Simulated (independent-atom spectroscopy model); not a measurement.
# X-ray reflectivity of GaP / In₂O₃ / TiSi₂ / PbS / GaAs

Calculated: specular X-ray reflectivity by Parratt recursion with Névot-Croce roughness and Henke factors; no beam divergence or background; θ is the grazing angle of incidence, not 2θ. Photon energy 8047.8 eV; layers from the top.

| layer | density (g/cm³) | thickness (nm) | roughness of its top (nm) |
| --- | --- | --- | --- |
| GaP | 3.95 | 37.7 | 0.16 |
| In₂O₃ | 6.82 | 9.63 | 0.68 |
| TiSi₂ | 3.55 | 14.1 | 0.56 |
| PbS | 7.38 | 7.06 | 0.31 |
| GaAs | 5.32 | substrate | 0.97 |

(θ (°), log₁₀ R): (0.060, -0.01), (0.070, -0.01), (0.080, -0.01), (0.090, -0.01), (0.100, -0.01), (0.110, -0.01), (0.120, -0.01), (0.130, -0.01), (0.140, -0.01), (0.150, -0.02), (0.160, -0.02), (0.170, -0.02), (0.180, -0.02), (0.190, -0.02), (0.200, -0.03), (0.210, -0.03), (0.220, -0.03), (0.230, -0.04), (0.240, -0.04), (0.250, -0.05), (0.260, -0.07), (0.270, -0.11), (0.280, -0.27), (0.290, -2.44), (0.300, -0.38), (0.310, -0.37), (0.320, -0.41), (0.330, -0.68), (0.340, -1.01), (0.350, -0.59), (0.360, -0.43), (0.370, -0.45), (0.380, -0.62), (0.390, -1.05), (0.400, -1.82), (0.410, -1.73), (0.420, -1.52), (0.430, -1.43), (0.440, -1.25), (0.450, -1.12), (0.460, -1.13), (0.470, -1.31), (0.480, -1.73), (0.490, -2.04), (0.500, -1.66), (0.510, -1.43), (0.520, -1.42), (0.530, -1.61), (0.540, -2.10), (0.550, -3.27), (0.560, -2.46), (0.570, -2.04), (0.580, -1.97), (0.590, -2.15), (0.600, -2.69), (0.610, -5.24), (0.620, -2.77), (0.630, -2.30), (0.640, -2.14), (0.650, -2.13)

The reflectivity stays below one half from 0.29° on. Away from its ends the grid shows 6 minima deeper than 0.02 in log₁₀ R, and log₁₀ R is -2.1 at 0.65°.
